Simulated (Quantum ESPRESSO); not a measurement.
Simulation results for Al₂InGaAs₄ (made-up cell), AlSi₂Ge₄As (made-up cell)

Calculation on a made-up crystal cell, not a measurement: periodic Kohn-Sham density functional theory in plane waves with PseudoDojo standard norm-conserving scalar-relativistic pseudopotentials, each functional with its own files (v0.5 for PBE, v0.4.1 for LDA and PBEsol), no spin polarisation, no spin-orbit coupling, atoms not relaxed, stress positive in tension, energies less a fixed whole-eV offset for each atom's element; levels are Kohn-Sham levels at fractions of this cell's reciprocal vectors, counted from the reference band (half the neutral cell's valence electrons, rounded up) at Gamma; error bars cover cutoff and k-mesh only, not smearing or the files; added strain carries the atoms with the cell, and shear is the tensor component; each bar is the largest change over components, and at least 0.002 eV, 0.002 eV per angstrom or 0.02 GPa; energies are for the whole cell, and the offsets were chosen from early runs and are not element reference energies. Program: Quantum ESPRESSO 7.5.

Common to all runs: lattice type zincblende/diamond; functional pbe; cutoff 1143 eV; scf tolerance 1e-07 eV; electrons removed 0.

(1) 
```cif
# cell vector a (Å): 5.7942 -0.0600 0.0750
# cell vector b (Å): -0.0600 5.6281 -0.0725
# cell vector c (Å): 0.0750 -0.0725 5.5973
data_Al2InGaAs4
_symmetry_space_group_name_H-M 'P 1'
_symmetry_Int_Tables_number 1
_cell_length_a 5.7950
_cell_length_b 5.6289
_cell_length_c 5.5983
_cell_angle_alpha 91.488
_cell_angle_beta 88.483
_cell_angle_gamma 91.213
_cell_volume 182.45
loop_
_atom_site_label
_atom_site_type_symbol
_atom_site_fract_x
_atom_site_fract_y
_atom_site_fract_z
_atom_site_occupancy
Al1 Al 0.99603 0.01325 0.99188 1
Ga1 Ga 0.99158 0.50944 0.50449 1
Al2 Al 0.49384 0.01389 0.50552 1
In1 In 0.49684 0.48288 0.98754 1
As1 As 0.22136 0.26144 0.26541 1
As2 As 0.22862 0.76153 0.75618 1
As3 As 0.72639 0.26709 0.74364 1
As4 As 0.75257 0.76548 0.25613 1
_calc_fermi_dirac_smearing 0.025  # eV
_calc_k_mesh '4 x 4 x 4, shifted by half a step'
_calc_free_energy_less_offsets 2.139  # eV
_calc_smearing_term_minus_ts 0  # eV
_calc_scf_iterations 11
_calc_pressure 8.608  # GPa
_calc_stress_xx -7.616  # GPa
_calc_stress_yy -8.671  # GPa
_calc_stress_zz -9.536  # GPa
_calc_stress_yz -5.894  # GPa
_calc_stress_xz 5.479  # GPa
_calc_stress_xy 1.653  # GPa
_calc_error_bar_energy 0.01069  # eV
_calc_error_bar_stress 0.02  # GPa
_calc_error_bar_force 0.002559  # eV/angstrom
_calc_error_bars_from 'tighter rerun of a related cell'
```

Atoms:
```
atoms element  atom site  atom energy offset (eV)
           Al          1                      -64
           Ga          2                    -2080
           Al          3                      -64
           In          4                    -1808
           As          5                    -2887
           As          6                    -2887
           As          7                    -2887
           As          8                    -2887
```

Forces:
```
site  x (eV/Å)  y (eV/Å)  z (eV/Å)
   1    -1.002     0.475    0.4896
   2   -0.7261    0.8803   0.03775
   3   -0.8558   -0.6166   -0.6852
   4    -2.518     3.215     2.924
   5     0.649    -1.308  -0.01236
   6    0.8035    0.1357   -0.6404
   7     3.756    -2.965    -2.184
   8   -0.1074     0.184   0.07106
```

(2) 
```cif
# cell vector a (Å): 5.7942 -0.0600 0.0750
# cell vector b (Å): -0.0600 5.6281 -0.0725
# cell vector c (Å): 0.0750 -0.0725 5.5973
data_Al2InGaAs4
_symmetry_space_group_name_H-M 'P 1'
_symmetry_Int_Tables_number 1
_cell_length_a 5.7950
_cell_length_b 5.6289
_cell_length_c 5.5983
_cell_angle_alpha 91.488
_cell_angle_beta 88.483
_cell_angle_gamma 91.213
_cell_volume 182.45
loop_
_atom_site_label
_atom_site_type_symbol
_atom_site_fract_x
_atom_site_fract_y
_atom_site_fract_z
_atom_site_occupancy
Al1 Al 0.99603 0.01325 0.99188 1
Ga1 Ga 0.99158 0.50944 0.50449 1
Al2 Al 0.49384 0.01389 0.50552 1
In1 In 0.49684 0.48288 0.98754 1
As1 As 0.22136 0.26144 0.26541 1
As2 As 0.22862 0.76153 0.75618 1
As3 As 0.72642 0.26963 0.74367 1
As4 As 0.75257 0.76548 0.25613 1
_calc_fermi_dirac_smearing 0.025  # eV
_calc_k_mesh '4 x 4 x 4, shifted by half a step'
_calc_free_energy_less_offsets 2.183  # eV
_calc_smearing_term_minus_ts 0  # eV
_calc_scf_iterations 11
_calc_pressure 8.686  # GPa
_calc_stress_xx -7.726  # GPa
_calc_stress_yy -8.688  # GPa
_calc_stress_zz -9.644  # GPa
_calc_stress_yz -5.924  # GPa
_calc_stress_xz 5.689  # GPa
_calc_stress_xy 1.739  # GPa
_calc_error_bar_energy 0.01069  # eV
_calc_error_bar_stress 0.02  # GPa
_calc_error_bar_force 0.002559  # eV/angstrom
_calc_error_bars_from 'tighter rerun of a related cell'
```

Atoms:
```
atoms element  atom site  atom energy offset (eV)
           Al          1                      -64
           Ga          2                    -2080
           Al          3                      -64
           In          4                    -1808
           As          5                    -2887
           As          6                    -2887
           As          7                    -2887
           As          8                    -2887
```

Forces:
```
site  x (eV/Å)  y (eV/Å)  z (eV/Å)
   1    -1.016    0.4961    0.4771
   2   -0.6957    0.9112   0.01171
   3   -0.8097   -0.5687   -0.6409
   4    -2.638     3.293     3.045
   5    0.6487    -1.312  -0.01344
   6     0.803     0.149     -0.64
   7     3.815    -3.168    -2.313
   8   -0.1068    0.1985    0.0728
```

(3) 
```cif
# cell vector a (Å): 5.7942 -0.0600 0.0750
# cell vector b (Å): -0.0600 5.6281 -0.0725
# cell vector c (Å): 0.0750 -0.0725 5.5973
data_Al2InGaAs4
_symmetry_space_group_name_H-M 'P 1'
_symmetry_Int_Tables_number 1
_cell_length_a 5.7950
_cell_length_b 5.6289
_cell_length_c 5.5983
_cell_angle_alpha 91.488
_cell_angle_beta 88.483
_cell_angle_gamma 91.213
_cell_volume 182.45
loop_
_atom_site_label
_atom_site_type_symbol
_atom_site_fract_x
_atom_site_fract_y
_atom_site_fract_z
_atom_site_occupancy
Al1 Al 0.99603 0.01325 0.99188 1
Ga1 Ga 0.99158 0.50944 0.50449 1
Al2 Al 0.49384 0.01389 0.50552 1
In1 In 0.49684 0.48288 0.98754 1
As1 As 0.22136 0.26144 0.26541 1
As2 As 0.22862 0.76153 0.75618 1
As3 As 0.72644 0.27198 0.74370 1
As4 As 0.75257 0.76548 0.25613 1
_calc_fermi_dirac_smearing 0.025  # eV
_calc_k_mesh '4 x 4 x 4, shifted by half a step'
_calc_free_energy_less_offsets 2.226  # eV
_calc_smearing_term_minus_ts 0  # eV
_calc_scf_iterations 11
_calc_pressure 8.762  # GPa
_calc_stress_xx -7.835  # GPa
_calc_stress_yy -8.701  # GPa
_calc_stress_zz -9.75  # GPa
_calc_stress_yz -5.951  # GPa
_calc_stress_xz 5.885  # GPa
_calc_stress_xy 1.817  # GPa
_calc_error_bar_energy 0.01069  # eV
_calc_error_bar_stress 0.02  # GPa
_calc_error_bar_force 0.002559  # eV/angstrom
_calc_error_bars_from 'tighter rerun of this cell'
```

Atoms:
```
atoms element  atom site  atom energy offset (eV)
           Al          1                      -64
           Ga          2                    -2080
           Al          3                      -64
           In          4                    -1808
           As          5                    -2887
           As          6                    -2887
           As          7                    -2887
           As          8                    -2887
```

Forces:
```
site  x (eV/Å)  y (eV/Å)  z (eV/Å)
   1    -1.028    0.5153    0.4659
   2   -0.6666    0.9402  -0.01306
   3   -0.7684   -0.5249   -0.6012
   4    -2.752     3.366      3.16
   5    0.6485    -1.315  -0.01456
   6    0.8024    0.1614   -0.6396
   7     3.871    -3.354    -2.432
   8   -0.1062     0.212   0.07447
```

(4) 
```cif
# cell vector a (Å): 5.7942 -0.0600 0.0750
# cell vector b (Å): -0.0600 5.6281 -0.0725
# cell vector c (Å): 0.0750 -0.0725 5.5973
data_Al2InGaAs4
_symmetry_space_group_name_H-M 'P 1'
_symmetry_Int_Tables_number 1
_cell_length_a 5.7950
_cell_length_b 5.6289
_cell_length_c 5.5983
_cell_angle_alpha 91.488
_cell_angle_beta 88.483
_cell_angle_gamma 91.213
_cell_volume 182.45
loop_
_atom_site_label
_atom_site_type_symbol
_atom_site_fract_x
_atom_site_fract_y
_atom_site_fract_z
_atom_site_occupancy
Al1 Al 0.99603 0.01325 0.99188 1
Ga1 Ga 0.99158 0.50944 0.50449 1
Al2 Al 0.49384 0.01389 0.50552 1
In1 In 0.49684 0.48288 0.98754 1
As1 As 0.22136 0.26144 0.26541 1
As2 As 0.22862 0.76153 0.75618 1
As3 As 0.72648 0.27548 0.74375 1
As4 As 0.75257 0.76548 0.25613 1
_calc_fermi_dirac_smearing 0.025  # eV
_calc_k_mesh '4 x 4 x 4, shifted by half a step'
_calc_free_energy_less_offsets 2.295  # eV
_calc_smearing_term_minus_ts 0  # eV
_calc_scf_iterations 10
_calc_pressure 8.883  # GPa
_calc_stress_xx -8.011  # GPa
_calc_stress_yy -8.719  # GPa
_calc_stress_zz -9.921  # GPa
_calc_stress_yz -5.992  # GPa
_calc_stress_xz 6.179  # GPa
_calc_stress_xy 1.933  # GPa
_calc_error_bar_energy 0.01069  # eV
_calc_error_bar_stress 0.02  # GPa
_calc_error_bar_force 0.002559  # eV/angstrom
_calc_error_bars_from 'tighter rerun of a related cell'
```

Atoms:
```
atoms element  atom site  atom energy offset (eV)
           Al          1                      -64
           Ga          2                    -2080
           Al          3                      -64
           In          4                    -1808
           As          5                    -2887
           As          6                    -2887
           As          7                    -2887
           As          8                    -2887
```

Forces:
```
site  x (eV/Å)  y (eV/Å)  z (eV/Å)
   1    -1.046    0.5433    0.4499
   2   -0.6224    0.9847  -0.05113
   3    -0.709   -0.4607   -0.5439
   4    -2.926     3.474     3.335
   5    0.6483    -1.322  -0.01585
   6    0.8018    0.1804   -0.6412
   7     3.959    -3.633    -2.612
   8   -0.1052    0.2324   0.07913
```

(5) 
```cif
# cell vector a (Å): 5.7942 -0.0600 0.0750
# cell vector b (Å): -0.0600 5.6281 -0.0725
# cell vector c (Å): 0.0750 -0.0725 5.5973
data_Al2InGaAs4
_symmetry_space_group_name_H-M 'P 1'
_symmetry_Int_Tables_number 1
_cell_length_a 5.7950
_cell_length_b 5.6289
_cell_length_c 5.5983
_cell_angle_alpha 91.488
_cell_angle_beta 88.483
_cell_angle_gamma 91.213
_cell_volume 182.45
loop_
_atom_site_label
_atom_site_type_symbol
_atom_site_fract_x
_atom_site_fract_y
_atom_site_fract_z
_atom_site_occupancy
Al1 Al 0.99603 0.01325 0.99188 1
Ga1 Ga 0.99158 0.50944 0.50449 1
Al2 Al 0.49384 0.01389 0.50552 1
In1 In 0.49684 0.48288 0.98754 1
As1 As 0.22136 0.26144 0.26541 1
As2 As 0.22862 0.76153 0.75618 1
As3 As 0.72653 0.28100 0.74382 1
As4 As 0.75257 0.76548 0.25613 1
_calc_fermi_dirac_smearing 0.025  # eV
_calc_k_mesh '4 x 4 x 4, shifted by half a step'
_calc_free_energy_less_offsets 2.415  # eV
_calc_smearing_term_minus_ts 0  # eV
_calc_scf_iterations 10
_calc_pressure 9.088  # GPa
_calc_stress_xx -8.316  # GPa
_calc_stress_yy -8.733  # GPa
_calc_stress_zz -10.22  # GPa
_calc_stress_yz -6.054  # GPa
_calc_stress_xz 6.653  # GPa
_calc_stress_xy 2.11  # GPa
_calc_error_bar_energy 0.01069  # eV
_calc_error_bar_stress 0.02  # GPa
_calc_error_bar_force 0.002559  # eV/angstrom
_calc_error_bars_from 'tighter rerun of a related cell'
```

Atoms:
```
atoms element  atom site  atom energy offset (eV)
           Al          1                      -64
           Ga          2                    -2080
           Al          3                      -64
           In          4                    -1808
           As          5                    -2887
           As          6                    -2887
           As          7                    -2887
           As          8                    -2887
```

Forces:
```
site  x (eV/Å)  y (eV/Å)  z (eV/Å)
   1    -1.072    0.5858    0.4264
   2   -0.5471     1.055   -0.1151
   3   -0.6205   -0.3621   -0.4587
   4    -3.211     3.642     3.622
   5    0.6477     -1.33  -0.01861
   6    0.7999    0.2098   -0.6402
   7     4.107    -4.066    -2.899
   8   -0.1034    0.2646    0.0828
```

(6) 
```cif
# cell vector a (Å): 5.6175 0.0000 0.0000
# cell vector b (Å): 0.0000 5.6175 0.0000
# cell vector c (Å): 0.0000 0.0000 5.6175
data_AlSi2Ge4As
_symmetry_space_group_name_H-M 'P 1'
_symmetry_Int_Tables_number 1
_cell_length_a 5.6175
_cell_length_b 5.6175
_cell_length_c 5.6175
_cell_angle_alpha 90.000
_cell_angle_beta 90.000
_cell_angle_gamma 90.000
_cell_volume 177.27
loop_
_atom_site_label
_atom_site_type_symbol
_atom_site_fract_x
_atom_site_fract_y
_atom_site_fract_z
_atom_site_occupancy
Ge1 Ge 0.98599 0.98651 0.99801 1
Al1 Al 0.98628 0.50304 0.49433 1
Ge2 Ge 0.50104 0.00027 0.49440 1
Si1 Si 0.49645 0.50378 0.01713 1
Ge3 Ge 0.26409 0.25015 0.25449 1
As1 As 0.24502 0.74587 0.75840 1
Si2 Si 0.74594 0.25225 0.74542 1
Ge4 Ge 0.75660 0.74725 0.25942 1
_calc_fermi_dirac_smearing 0.1  # eV
_calc_k_mesh '6 x 6 x 6, shifted by half a step'
_calc_free_energy_less_offsets -0.2329  # eV
_calc_smearing_term_minus_ts -0.01693  # eV
_calc_scf_iterations 10
_calc_pressure 3.805  # GPa
_calc_stress_xx -3.776  # GPa
_calc_stress_yy -3.886  # GPa
_calc_stress_zz -3.754  # GPa
_calc_stress_yz 2.546  # GPa
_calc_stress_xz 0.4396  # GPa
_calc_stress_xy 0.9769  # GPa
_calc_error_bar_energy 0.002643  # eV
_calc_error_bar_stress 0.02  # GPa
_calc_error_bar_force 0.005209  # eV/angstrom
_calc_error_bars_from 'tighter rerun of a related cell'
```

Atoms:
```
atoms element  atom site  atom energy offset (eV)
           Ge          1                    -2430
           Al          2                      -64
           Ge          3                    -2430
           Si          4                     -115
           Ge          5                    -2430
           As          6                    -2887
           Si          7                     -115
           Ge          8                    -2430
```

Forces:
```
site  x (eV/Å)  y (eV/Å)  z (eV/Å)
   1    0.2781     1.841    0.1435
   2     1.121    -1.254    0.6744
   3    0.4966     0.178    0.8627
   4    0.9206   -0.4805    -0.904
   5    -1.674     0.205   -0.3735
   6    0.3582   -0.5858   -0.3992
   7   -0.4221    0.1675    0.6854
   8    -1.079   -0.0716   -0.6893
```
